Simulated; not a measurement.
Cs (fcc (Cu type)) was relaxed and computed twice (plane waves, PAW), once with LDA and once with r²SCAN.

```
                                        run 1                                                                      run 2
----  ---------------------------------------  -------------------------------------------------------------------------
cell  a = b = c = 7.912 Å, α = β = γ = 90.00°  a = 7.294 Å, b = 7.294 Å, c = 7.294 Å, α = 90.00°, β = 90.00°, γ = 90.00°
```

Q: Which run used which functional?

A: Run 1 is r²SCAN, run 2 is LDA.

Not the usual ambient phase: Cs, fcc (Cu type). All cells were relaxed under the symmetry of their starts (and spin orders); stability against distortions was not tested throughout. Spin–orbit coupling is left out wherever it is not named.

Potentials: the earlier of the program's two PAW sets. The files were generated under PBE; for other functionals the program regenerates the frozen cores, and for LDA and PBEsol the local potential too.

The program is a plane-wave DFT code.
